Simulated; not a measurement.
GdSF:
```yaml
crystal:
  lattice:
    - [3.83554, 0.00000, 0.00000]
    - [0.00000, 3.83554, 0.00000]
    - [0.00000, 0.00000, 6.85928]
  atoms:
    - { symbol: S, position: [0.50000, 0.00000, 0.64652] }
    - { symbol: S, position: [0.00000, 0.50000, 0.35348] }
    - { symbol: F, position: [0.00000, 0.00000, 0.00000] }
    - { symbol: F, position: [0.50000, 0.50000, 0.00000] }
    - { symbol: Gd, position: [0.50000, 0.00000, 0.22868] }
    - { symbol: Gd, position: [0.00000, 0.50000, 0.77132] }
```
The run is spin-polarised.

Relaxed with r²SCAN. Signs of the starting moments, in the order of the atoms: 0 0 0 0 + +.

**Question.** Give charges and volumes of the independent atoms from Bader basins, with the unnamed program at the r²SCAN level (PAW).

**Answer.** 

| atom | Bader charge (e) | Bader volume (Å³) |
|---|---|---|
| S1 | -1.26 | 24.1 |
| F3 | -0.83 | 11.5 |
| Gd5 | +2.09 | 14.8 |

Space group P4/nmm. The workflow started from an entry of the Crystallography Open Database (COD). Whether it is the stable phase at ambient conditions was not checked. The r²SCAN relaxation kept the symmetry of its start; whether a distortion lowers the energy is not shown. Magnetic state: ferromagnetic, chosen from 2 collinear starts compared on coarse meshes (ties went to the first, and starts can fall back to one state), not a proven ground state. Caveat: open 4f shells can settle in a state that is not the lowest. Other orbital occupations within this spin state were not tried. No Hubbard U is applied. Scalar-relativistic: spin–orbit coupling is off unless named, which matters more the heavier the elements.

Potentials: the later of the program's two PAW sets.
